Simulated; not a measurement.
A run. Input:

Input:
```yaml
crystal:
  lattice:
    - [2.2673931962, 1.3090800722, 7.3418952381]
    - [-2.2673931962, 1.3090800722, 7.3418952381]
    - [0.0, -2.6181601444, 7.3418952381]
  atoms:
    - { symbol: Al, position: [0.991710826, 0.991710826, 0.991710826] }
    - { symbol: Sb, position: [0.1161656904, 0.1161656904, 0.1161656904] }
    - { symbol: Sn, position: [0.5064713274, 0.5064713274, 0.5064713274] }
    - { symbol: Sn, position: [0.6356851561, 0.6356851561, 0.6356851561] }
kpoints:
  mp_grid: { grid: [11, 11, 11] }
hamiltonian:
  xc: r2scan
  pseudopotentials: { paw: { folder: ./paw }, kind: paw }
scf:
  occupations: { method: gaussian, width: 0.05 }
checkpoint: { read: metal.run }
output: { write_density: true, elf: true, volumetric_format: npy }
basis: { fft_grid_basis: typed }
```

Output (shortened):

```
Pseudopotentials: kind: paw
Pseudopotential: Al, paw, valence charge 3
Pseudopotential: Sb, paw, valence charge 15
Pseudopotential: Sn, paw, valence charge 14
Functional definition: r2SCAN
Crystal: 4 atoms, lattice volume = 130.753 Å³
Basis set: ecut = 500 eV, 3333 PW (Γ), exchange–correlation on 240×240×240 points (64 copies of the dense FFT grid, shifted against one another)
Bands: 28, of which v1, the nominal top of the filled ones, is band 23 counted from 1 (22 counted from 0)
Symmetry: 6 space group operations
Space group: R3m (ITA 160), of the structure as read, at distance tolerance 5.1e-5 Å
k-points: 146 of 1331 (time reversal used)
PAW frozen core: Al, regenerated for the run's functional
PAW frozen core: Sb, regenerated for the run's functional
PAW frozen core: Sn, regenerated for the run's functional
Initial density: read from a saved state, or passed on in memory by an earlier SCF of this step, an earlier step, the calling program or the single point that …
Stability of the state it starts from, as read at its close in the unpolarized treatment …
Initial wavefunctions: pseudopotential atomic-orbital guess
Eigensolver: davidson
Functional: x = r2scan, c = r2scan; τ floored in thin density (d = 2e-4 eV/Å³)
iter 1 solved again at ethr=3.16e-7 eV; its pass at ethr=3.10e-3 eV (dr2=1.45e-4 eV) is discarded
SCF iter   1: F=—  HF=-19116.904040 eV  |F-HF|=—  |Δ(HF+E_count)|=         —  Δρ=1.89e-6  dr2=2.68e-9  dr2_τ=2.46e-10  ethr=3.16e-7  ⟨swp⟩=3.0  Hψ=31121  notcnv=0
all-band conjugate gradients solve this SCF's bands
preconditioner: auto → Kerker (q_TF=auto, 2.292 Å⁻¹)
SCF iter   2: F=—  HF=-19116.904040 eV  |F-HF|=—  |Δ(HF+E_count)|=   6.27e-7  Δρ=1.15e-6  dr2=1.05e-9  dr2_τ=2.86e-10  ethr=5.83e-12  ⟨swp⟩=7.7  Hψ=18501  notcnv=0
SCF iter   3: F=-19116.904040 eV  HF=-19116.904040 eV  |F-HF|=5.13e-10  |Δ(HF+E_count)|=  4.73e-10  Δρ=7.16e-7  dr2=4.19e-10  dr2_τ=3.99e-11  ethr=2.28e-12  ⟨swp⟩=1.0  Hψ=9688  notcnv=0
SCF 1 converged in 3 iterations: F = -19116.904040 eV  dr2 = 4.19e-10
SCF converged after 3 iterations
Free energy (F): -19116.904040 eV
Harris-Foulkes:  -19116.904040 eV  (|F-HF|=5.13e-10)
Internal energy: -19116.903424 eV  (E = F + TS)
E sigma→0 (E₀):  -19116.903732 eV
Entropy (-TS):   -0.000615 eV (-0.154 meV/atom)
Fermi energy:    6.932563 eV
--- Per-component energies (eV) ---
  E_band       = -502.881186
  E_kinetic    = 517.423719
  E_local      = -4744.348462  (includes V_loc(G=0)·N_el)
  E_nonlocal   = 689.772309
  E_hartree    = 2176.778043
  E_xc         = -353.437879
  E_vxc        = -292.899653  (∫ρ·V_xc dr)
  E_paw        = -13833.479930  (= ΣΔE_a)
  E_vpaw       = -1044.181569  (= ΣTr[D̂ρ^β])
  E_aug_tail   = 0.000233  (compensation charges beyond the density's cutoff)
  E_vtau       = 17.797309  (kinetic-family band-sum trace: ∫τ·v_τ [+ j·A + Jᵃ·Aᵃ] dr)
  E_ewald      = -3571.528048
  E_core_change = 1.916591  (= ΣΔE_core)
  E_smearing   = -0.000615  (= −TS)
  E_closure    = 0.000000  (closes the sum)
  Σ components = -19116.904040   (vs F -19116.904040, Δ=0.00e0)
  [band-id]    e_kinetic+e_local+e_nonlocal+2·e_hartree+e_vxc+e_vpaw+e_augmentation_tail+e_vtau = -502.880029   (vs E_band -502.881186, Δ=1.16e-3)
--- Band table (eV; the first three rows and the last of 146) ---
  k-point 0: bands = ["-23.1768", "-23.1768", "-23.1253", "-23.1253", "-23.1222", "-15.7457", "-15.7457", "-15.7285", "-15.6921", "-15.6921", "-14.7143", "-14.6638", "-14.6638", "-14.5966", "-14.5966", "-4.7855", "-1.8474", "0.1034", "5.2402", "5.2402", "6.1205", "6.6193", "7.1491", "7.1491", "8.6120", "8.7867", "8.7867", "9.4627"]
  k-point 1: bands = ["-23.1768", "-23.1766", "-23.1253", "-23.1252", "-23.1221", "-15.7463", "-15.7449", "-15.7279", "-15.6926", "-15.6923", "-14.7138", "-14.6641", "-14.6639", "-14.5966", "-14.5957", "-4.7144", "-1.7922", "0.1148", "4.4932", "5.1239", "6.0486", "6.4792", "6.9061", "7.0734", "8.8092", "9.0904", "9.2277", "9.6495"]
  k-point 2: bands = ["-23.1767", "-23.1760", "-23.1254", "-23.1252", "-23.1218", "-15.7481", "-15.7429", "-15.7263", "-15.6939", "-15.6928", "-14.7123", "-14.6650", "-14.6640", "-14.5969", "-14.5934", "-4.5053", "-1.6420", "0.1171", "3.5665", "4.8508", "4.9549", "5.9153", "6.4531", "7.7323", "8.8860", "9.5763", "9.7135", "10.1547"]
  k-point 145: bands = ["-23.1768", "-23.1766", "-23.1253", "-23.1252", "-23.1221", "-15.7463", "-15.7449", "-15.7278", "-15.6926", "-15.6923", "-14.7138", "-14.6641", "-14.6638", "-14.5966", "-14.5957", "-4.5975", "-2.4685", "1.7493", "3.5277", "4.8917", "5.1936", "6.1242", "6.6357", "7.6500", "8.9708", "9.1656", "9.5221", "10.7667"]
  band table: 28 of 28 bands, residual norms ≤ 1.0e-3 eV
```

Cost: roughly 70 core-seconds on shared cores.

The start of the workflow was typed in or built on a structure type; neither database checked (COD, Materials Project) lists it. Its standing as an ambient phase is unchecked. The cell was relaxed with r²SCAN under the symmetry of its start; whether a distortion lowers the energy is not shown. The volume moved by 33 % from the start of the relaxation. Spin–orbit coupling is left out wherever it is not named.

Potentials: the earlier of the program's two PAW sets. The files were generated under PBE; for other functionals the program regenerates the frozen cores, and for LDA and PBEsol the local potential too.

The program is a plane-wave DFT code.
